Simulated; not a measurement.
A geometry of FeNi away from equilibrium: the start of the relaxation of a relaxed FeNi cell shaken by Gaussian noise of σ = 0.08 Å a coordinate. Calculation: PBEsol (plane waves to 420 eV, PAW, scalar-relativistic). Γ-centred k-mesh 15×15×2 on the run's cell (coarser than for final values), Fermi–Dirac smearing 0.05 eV.

```xyz
8
Lattice="2.4746 0.0000 0.0000 -1.2373 2.1431 0.0000 0.0000 0.0000 16.2433" Properties=species:S:1:pos:R:3 pbc="T T T"
Fe     0.0285     1.3907    10.1812
Fe     1.3179     0.7754     1.7944
Fe     1.3099     0.6674     6.0462
Fe    -0.0821     1.3732    14.2822
Ni    -0.0901     0.0698     8.1640
Ni     0.1004     0.0392    -0.0377
Ni     0.0036     1.5173     4.0484
Ni     1.2206     0.6792    12.2476
```
Spin-polarised start, with parallel moments on Fe.

Task: Which atoms carry the largest force, and which way does it point?

Result: 2.52 eV/Å, on Fe2 (atoms numbered as listed); on Fe2 its components are (-0.04, -0.06, 2.52).

Task: What is the pressure?

Result: +2.3 GPa, compression positive.

Task: How far above the relaxed end point is this geometry?

Result: 0.05 eV/atom; the path ends in P6₃/mmc (No. 194).

Spin state reached: ferromagnetic (net 1.56 μB/atom), from parallel starting moments; other spin orders were not run from this start.

The end of the path is a generated cell of FeNi: the first start was made by placing the elements on the sites of a structure type, and the end was not matched to a known phase here, so it may be hypothetical.
